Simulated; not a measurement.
The relaxed structure here is a generated cell of C: the first start was made by a random draw of sites in a space group, and the end was not matched to a known phase here, so it may be hypothetical. Known forms of C include space group No. 194, 227.

The end point of a relaxation of C. Space group Fm-3m (No. 225). Calculation: PBEsol (plane waves to 420 eV, PAW, scalar-relativistic).

```xyz
3
Lattice="0.0000 2.1440 2.1440 2.1440 0.0000 2.1440 2.1440 2.1440 0.0000" Properties=species:S:1:pos:R:3 pbc="T T T"
C      1.0720     1.0720     1.0720
C      3.2160     3.2160     3.2160
C      0.0000     0.0000     0.0000
```

For C, the volume per atom is 6.57 Å³. The band gap is no gap (metallic) and the density of states at the Fermi level is about 0.35 states/eV/atom (0.05 eV Fermi–Dirac broadening, 19×19×19 k-mesh). The shortest distances is C–C 1.86 Å and the k-mesh is 19×19×19.

Band energies at high-symmetry points (eV from the Fermi level; labels of this space group; no spin-orbit coupling), from −5 eV up to 1.0 eV:

| point | energies |
|---|---|
| Γ | -3.36 -3.36 -3.36 -3.12 -3.12 -3.12 -2.38 |
| X | -1.60 |
| U | – |
| K | – |
| L | -3.71 -1.75 -1.75 |
| W | -1.34 -1.34 |

No spin polarisation in the result.

The run could not lose the symmetry of its start: the end is stationary, and may be a saddle point rather than a minimum.

All atoms sit on sites fixed by symmetry, so only the cell could relax.
